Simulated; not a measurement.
Input file for the program:

Input:
```yaml
crystal:
  lattice:
    - [0.0, 2.9897062116, 2.9897062116]
    - [2.9897062116, 0.0, 2.9897062116]
    - [2.9897062116, 2.9897062116, 0.0]
  atoms:
    - { symbol: In, position: [0.0, 0.0, 0.0] }
    - { symbol: Sb, position: [0.5, 0.5, 0.5] }
kpoints:
  mp_grid: { grid: [12, 12, 12] }
basis: { xc_grid: 2 }
hamiltonian:
  xc: lda
  pseudopotentials: { kind: paw }
scf:
  occupations: { method: gaussian, width: 0.05 }
relax:
  f_tol: 0.002
  max_steps: 60
  cell: { stress_tol: 0.008 }
output: { eigenvalues: true }
```

Output (shortened):

```
Pseudopotential: In, paw, valence charge 13
Pseudopotential: Sb, paw, valence charge 15
Functional definition: SPW92
Crystal: 2 atoms, lattice volume = 53.446 Å³
Basis set: ecut = 420 eV, 1037 PW (Γ), exchange–correlation on 60×60×60 points (8 copies of the dense FFT grid, shifted against one another)
Bands: 18, of which v1, the nominal top of the filled ones, is band 14 counted from 1 (13 counted from 0)
Symmetry: 48 space group operations
Space group: Fm-3m (ITA 225), of the structure as read, at distance tolerance 3.8e-5 Å
k-points: 72 of 1728
SCF iter   1: F=—  HF=-11793.008918 eV  |F-HF|=—  |Δ(HF+E_count)|=         —  Δρ=7.87e-3  dr2=1.61e-2  ethr=1.77e-3  ⟨swp⟩=6.0  Hψ=6718  notcnv=0
preconditioner: auto → Kerker (q_TF=auto, 2.450 Å⁻¹)
SCF iter   2: F=—  HF=-11793.002423 eV  |F-HF|=—  |Δ(HF+E_count)|=   6.49e-3  Δρ=4.06e-3  dr2=4.70e-3  ethr=5.76e-5  ⟨swp⟩=2.3  Hψ=2413  notcnv=0  defer=4
SCF iter   3: F=—  HF=-11793.000923 eV  |F-HF|=—  |Δ(HF+E_count)|=   1.50e-3  Δρ=4.62e-4  dr2=1.32e-4  ethr=1.68e-5  ⟨swp⟩=2.0  Hψ=2052  notcnv=0  defer=4
SCF iter   4: F=—  HF=-11793.000912 eV  |F-HF|=—  |Δ(HF+E_count)|=   1.11e-5  Δρ=2.78e-4  dr2=3.05e-5  ethr=4.72e-7  ⟨swp⟩=2.0  Hψ=2295  notcnv=0  defer=4
SCF iter   5: F=—  HF=-11793.000897 eV  |F-HF|=—  |Δ(HF+E_count)|=   1.51e-5  Δρ=5.37e-5  dr2=1.27e-6  ethr=1.09e-7  ⟨swp⟩=2.0  Hψ=2289  notcnv=0  defer=4
SCF iter   6: F=—  HF=-11793.000897 eV  |F-HF|=—  |Δ(HF+E_count)|=   6.29e-8  Δρ=2.35e-5  dr2=1.72e-7  ethr=4.54e-9  ⟨swp⟩=2.0  Hψ=2295  notcnv=0  defer=4
SCF iter   7: F=-11793.000897 eV  HF=-11793.000897 eV  |F-HF|=1.64e-9  |Δ(HF+E_count)|=   6.96e-8  Δρ=3.49e-6  dr2=8.15e-9  ethr=3.57e-10  ⟨swp⟩=5.5  Hψ=5190  notcnv=0
SCF 1 converged in 7 iterations: F = -11793.000897 eV  dr2 = 8.15e-9
relax step   1: F+E_penalty+E_count = -11793.00089651 eV  Δ(F+E_penalty+E_count) = +0.000e0 eV  max|allowed force component| = 0.0 eV/Å  Δτ_max = 0.0000 Å  P = +0.005 GPa  Ω = 53.446 Å³  (7 SCF iters, dr2 threshold 1.00e-7 eV, accepted)
Crystal: 2 atoms, lattice volume = 53.446 Å³
iter 1 solved again at ethr=5.00e-7 eV; its pass at ethr=3.10e-3 eV (dr2=1.40e-4 eV) is discarded
SCF iter   1: F=—  HF=-11793.000898 eV  |F-HF|=—  |Δ(HF+E_count)|=         —  Δρ=4.49e-6  dr2=1.04e-8  ethr=5.00e-7  ⟨swp⟩=3.0  Hψ=9947  notcnv=0
preconditioner: auto → Kerker (q_TF=auto, 2.450 Å⁻¹)
SCF iter   2: F=—  HF=-11793.000897 eV  |F-HF|=—  |Δ(HF+E_count)|=   1.08e-6  Δρ=2.04e-6  dr2=3.43e-9  ethr=3.71e-11  ⟨swp⟩=3.2  Hψ=2959  notcnv=0
SCF iter   3: F=—  HF=-11793.000897 eV  |F-HF|=—  |Δ(HF+E_count)|=  4.00e-10  Δρ=1.33e-6  dr2=1.55e-9  ethr=1.22e-11  ⟨swp⟩=1.0  Hψ=1296  notcnv=0
SCF iter   4: F=—  HF=-11793.000897 eV  |F-HF|=—  |Δ(HF+E_count)|=  2.51e-10  Δρ=2.42e-7  dr2=1.96e-11  ethr=5.52e-12  ⟨swp⟩=2.0  Hψ=1548  notcnv=0
SCF iter   5: F=—  HF=-11793.000897 eV  |F-HF|=—  |Δ(HF+E_count)|=  3.64e-12  Δρ=8.16e-8  dr2=3.21e-12  ethr=6.99e-14 (applied; sched 1.00e-12)  ⟨swp⟩=2.0  Hψ=2084  notcnv=0
SCF iter   6: F=-11793.000897 eV  HF=-11793.000897 eV  |F-HF|=0.00e0  |Δ(HF+E_count)|=    0.00e0  Δρ=1.63e-8  dr2=1.59e-13  ethr=1.00e-12  ⟨swp⟩=3.6  Hψ=5255  notcnv=0
SCF 2 converged in 6 iterations: F = -11793.000897 eV  dr2 = 1.59e-13
relax step   2: F+E_penalty+E_count = -11793.00089652 eV  Δ(F+E_penalty+E_count) = -1.852e-9 eV  max|allowed force component| = 0.0 eV/Å  Δτ_max = 0.0000 Å  P = +0.005 GPa  Ω = 53.446 Å³  stress off target by 5.19e-3 GPa  SCF on the basis re-selected at this …
basis re-selected at this cell: Δ(F+E_penalty+E_count) = -1.852e-9 eV, ΔP = +0.000 GPa vs the last step
the relaxation is at rest under the 48 symmetry operations that the run kept from its start: a minimum is not shown …
SCF converged after 6 iterations
Stability not checked: this state was not tested for a lower state beside it, because too few of the mixer's solves of this state at the end of the SCF gave a …
Free energy (F): -11793.000897 eV
Harris-Foulkes:  -11793.000897 eV  (|F-HF|=0.00e0)
Internal energy: -11792.998476 eV  (E = F + TS)
E sigma→0 (E₀):  -11792.999686 eV
Entropy (-TS):   -0.002420 eV (-1.210 meV/atom)
Fermi energy:    10.090683 eV
--- Per-component energies (eV) ---
  E_band       = -182.820093
  E_kinetic    = 452.879977
  E_local      = -2630.158890  (includes V_loc(G=0)·N_el)
  E_nonlocal   = 736.316287
  E_hartree    = 1127.710773
  E_xc         = -352.378971
  E_vxc        = -199.640213  (∫ρ·V_xc dr)
  E_paw        = -8441.339819  (= ΣΔE_a)
  E_vpaw       = -797.638832  (= ΣTr[D̂ρ^β])
  E_aug_tail   = 0.000023  (compensation charges beyond the density's cutoff)
  E_ewald      = -2686.871216
  E_core_change = 0.843360  (= ΣΔE_core)
  E_smearing   = -0.002420  (= −TS)
  E_closure    =  0.000000  (closes the sum)
  Σ components = -11793.000897   (vs F -11793.000897, Δ=0.00e0)
  [band-id]    e_kinetic+e_local+e_nonlocal+2·e_hartree+e_vxc+e_vpaw+e_augmentation_tail = -182.820103   (vs E_band -182.820093, Δ=-9.50e-6)
--- Forces (eV/Å), atoms counted from 1 ---
  atom   1  In     0.00000000     0.00000000     0.00000000
  atom   2  Sb     0.00000000     0.00000000     0.00000000
  max |Σ_I F_I| component: 0.0 eV/Å
--- Stress (GPa, compression-positive) ---
        0.005191       0.000000       0.000000
        0.000000       0.005191       0.000000
        0.000000       0.000000       0.005191
  P = ⅓ Tr σ = 0.0052 GPa (0.052 kbar)
--- Band table (eV; the first three rows and the last of 72) ---
  k-point 0: bands = ["-18.4712", "-18.4712", "-18.4535", "-18.4535", "-18.4535", "-4.2634", "-4.2634", "-4.2314", "-4.2314", "-4.2314", "-1.3664", "10.0230", "10.0658", "10.0658", "10.0658", "16.3869", "16.3869", "16.3869"]
  k-point 1: bands = ["-18.4710", "-18.4710", "-18.4534", "-18.4533", "-18.4533", "-4.2663", "-4.2663", "-4.2316", "-4.2295", "-4.2295", "-1.2860", "8.6939", "10.0766", "10.0766", "11.2237", "15.7807", "15.8829", "15.8829"]
  k-point 2: bands = ["-18.4706", "-18.4706", "-18.4530", "-18.4524", "-18.4524", "-4.2752", "-4.2752", "-4.2325", "-4.2236", "-4.2236", "-1.0474", "7.2974", "10.1154", "10.1154", "12.0493", "14.9925", "14.9925", "15.1067"]
  k-point 71: bands = ["-18.4723", "-18.4678", "-18.4508", "-18.4508", "-18.4456", "-4.4028", "-4.2811", "-4.2198", "-4.2198", "-4.1745", "1.6068", "4.9268", "6.3110", "6.3110", "12.2859", "13.5979", "16.5338", "16.5338"]
--- Relaxed structure (1 steps of the walk, 1 accepted, 1 SCFs on fresh bases) ---
  F+E_penalty+E_count = -11793.00089652 eV   max|allowed force component| = 0.0 eV/Å   (the final SCF, on the basis selected at the relaxed cell)
  cell:  # Å, volume = 53.4460 Å³
    - [0.0, 2.9897062116, 2.9897062116]
    - [2.9897062116, 0.0, 2.9897062116]
    - [2.9897062116, 2.9897062116, 0.0]
  atoms:
    - { symbol: In, position: [0.0, 0.0, 0.0] }
    - { symbol: Sb, position: [0.5, 0.5, 0.5] }
```

Cost: very roughly 9 core-seconds on shared cores.

The first step of the workflow began from a Materials Project structure, measured or hypothetical; the Crystallography Open Database copy checked does not list it. It is not the phase usual at ambient conditions (space group No. 216). Symmetry was held in the LDA relaxation; its stability against distortions is not shown here. Scalar-relativistic: spin–orbit coupling is off unless named, which matters more the heavier the elements.

Potentials: the later of the program's two PAW sets.

The program is a plane-wave DFT code.
